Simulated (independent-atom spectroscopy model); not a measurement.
**X-ray reflectivity of Be / Si**

Model calculation of the specular X-ray reflectivity by Parratt recursion with Névot-Croce roughness and Henke factors; no beam divergence or background; θ is the grazing angle of incidence, not 2θ. Photon energy 8047.8 eV; layers from the top.

```tsv
layer	density (g/cm³)	thickness (nm)	roughness of its top (nm)
Be	1.81	6.38	0.56
Si	2.33	substrate	0.95
```

(θ (°), log₁₀ R): (0.100, 0.00), (0.150, -0.01), (0.200, -0.03), (0.250, -1.07), (0.300, -1.96), (0.350, -2.71), (0.400, -3.15), (0.450, -3.15), (0.500, -3.09), (0.550, -3.08), (0.600, -3.13), (0.650, -3.22), (0.700, -3.35), (0.750, -3.50), (0.800, -3.69), (0.850, -3.90), (0.900, -4.14), (0.950, -4.39), (1.000, -4.61), (1.050, -4.77), (1.100, -4.85), (1.150, -4.87), (1.200, -4.88), (1.250, -4.91), (1.300, -4.96), (1.350, -5.04), (1.400, -5.13), (1.450, -5.25), (1.500, -5.39), (1.550, -5.53), (1.600, -5.67), (1.650, -5.81), (1.700, -5.93), (1.750, -6.02), (1.800, -6.11), (1.850, -6.18), (1.900, -6.25), (1.950, -6.33), (2.000, -6.42), (2.050, -6.51), (2.100, -6.61), (2.150, -6.72), (2.200, -6.83), (2.250, -6.94), (2.300, -7.05), (2.350, -7.16), (2.400, -7.26), (2.450, -7.36), (2.500, -7.46), (2.550, -7.56), (2.600, -7.66), (2.650, -7.77), (2.700, -7.87), (2.750, -7.98), (2.800, -8.08), (2.850, -8.19), (2.900, -8.31), (2.950, -8.42), (3.000, -8.53), (3.050, -8.64)

The reflectivity stays below one half from 0.25° on. Away from its ends the grid shows 1 minimum deeper than 0.02 in log₁₀ R, and log₁₀ R is -8.6 at 3.05°.
